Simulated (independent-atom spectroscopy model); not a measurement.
**Angle-resolved photoemission from 1.3 nm WSe₂ on InP**

Simulated: angle-resolved photoelectron peak ratio of a uniform film on a substrate, with effective attenuation lengths from TPP-2M inelastic mean free paths (nominal band gaps) corrected for elastic scattering by the single-scattering albedo, Dirac-Hartree-Slater cross sections, magic-angle geometry in the dipole approximation. Angles are from the surface normal. Film WSe₂ (8.86 g/cm³) on InP (4.81 g/cm³), photon energy 1486.7 eV, peaks W 4d5/2 (film) and In 3d5/2 (substrate).

Attenuation lengths: 1.74 nm for the film peak in the film, 1.51 nm for the substrate peak in the film and 1.98 nm in the substrate.

The ratio is R = R∞·[1 − exp(−d/(L_f cos θ))]/exp(−d/(L_s cos θ)), with L_f and L_s the first two lengths and R∞ = 0.5088 the ratio of the bulk signals, which holds the third.

```
emission angle (°)  film/substrate ratio
                 0                 0.634
                10                 0.650
                20                 0.699
                30                 0.796
                40                 0.977
                45                  1.12
                50                  1.34
                55                  1.67
```
